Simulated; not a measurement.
## Ta3AsAu2O13: start and end of a relaxation

The cell of Ta3AsAu2O13 is invented: random cell by space group and Wyckoff sites (R3m, No. 160). Its size is a rough estimate.

start.xyz

```xyz
19
Lattice="4.8355 2.7918 3.8083 -4.8355 2.7918 3.8083 0.0000 -5.5836 3.8083" Properties=species:S:1:pos:R:3 pbc="T T T"
Ta   -1.8737    1.0818    3.5548
Ta    0.0000   -2.1636    3.5548
Ta    1.8737    1.0818    3.5548
As    0.0000    0.0000    6.1550
Au    0.0000    0.0000    1.2151
Au    0.0000    0.0000    8.6233
O    -1.4057    0.8116    5.4143
O     0.0000   -1.6231    5.4143
O     1.4057    0.8116    5.4143
O    -2.1876    2.0825    7.3563
O    -0.7097   -2.9357    7.3563
O     2.8973    0.8532    7.3563
O    -2.8973    0.8532    7.3563
O     2.1876    2.0825    7.3563
O     0.7097   -2.9357    7.3563
O    -3.4446    1.9888    3.4524
O     0.0000   -3.9775    3.4524
O     3.4446    1.9888    3.4524
O     0.0000    0.0000    3.2830
```

The calculation used DFT PBE, scalar-relativistic, plane waves, PAW. Cutoff 420 eV, Gaussian smearing, Γ-centred meshes. Cell and atoms relax first on a coarse mesh, the cell is then made exact in the group found at 0.06 to 0.08 Å, and last on a converged mesh; the steps can't lower the symmetry of their start. No spin polarisation.

end.xyz

```xyz
19
Lattice="5.2424 3.0267 4.1427 -5.2424 3.0267 4.1427 0.0000 -6.0534 4.1427" Properties=species:S:1:pos:R:3 pbc="T T T"
Ta   -1.7888    1.0327    4.2855
Ta    0.0000   -2.0655    4.2855
Ta    1.7888    1.0327    4.2855
As    0.0000    0.0000    6.9446
Au    0.0000    0.0000   12.0006
Au    0.0000    0.0000    9.3342
O    -1.3567    0.7833    6.1532
O     0.0000   -1.5665    6.1532
O     1.3567    0.7833    6.1532
O     2.5380   -0.6359    3.6068
O    -0.7183    2.5159    3.6068
O    -1.8197   -1.8800    3.6068
O     1.8197   -1.8800    3.6068
O    -2.5380   -0.6359    3.6068
O     0.7183    2.5159    3.6068
O    -3.3469    1.9323    4.0073
O     0.0000   -3.8647    4.0073
O     3.3469    1.9323    4.0073
O     0.0000    0.0000    3.8328
```

The symmetry stays R3m (No. 160). The volume per atom grows by 27.9 %, from 16.2 to 20.8 Å³. The shortest distance goes from 1.42 Å (O–O) to 1.44 Å (O–O). The end is written in a standard setting, so origin, axes and order of atoms can differ from the start's.

```
Volume per atom                           : 20.76 Å³
Density                                   : 5.14 g/cm³
Energy over the elements                  : −1.295 eV/atom
Gap on the 6×6×6 mesh of the 19-atom cell : 1.07 eV
```

The zero of energy is the elements' standard structures at the same level (O₂ as a molecule); no fitted shifts are applied. It lies below the elements, which doesn't yet make it stable against other compounds or structures.

The last run used Gaussian smearing of 0.02 eV. These runs have no spin–orbit coupling, which can matter for Au and Ta. Kohn–Sham gaps at this level usually fall short of measured ones. The reference form of As is held partly by dispersion forces, which this level lacks. A structure relaxed within its symmetry needn't be a true minimum.

Wall time of the runs with 19 atoms in the input, where recorded: PBE single point, 19 s; PBE cell relaxation (2 runs), 10 to 14 min each. They ran on one thread of Intel Xeon Platinum 8259CL (Skylake/Cascade Lake). Launch command: `dft run input.yaml --threads 1 --pin off --max-ram 2560MiB --backend cpu --events-out ev --progress --plain --runs-dir out`. This isn't a like-for-like benchmark. The hosts were shared with other jobs. The program was a development build.
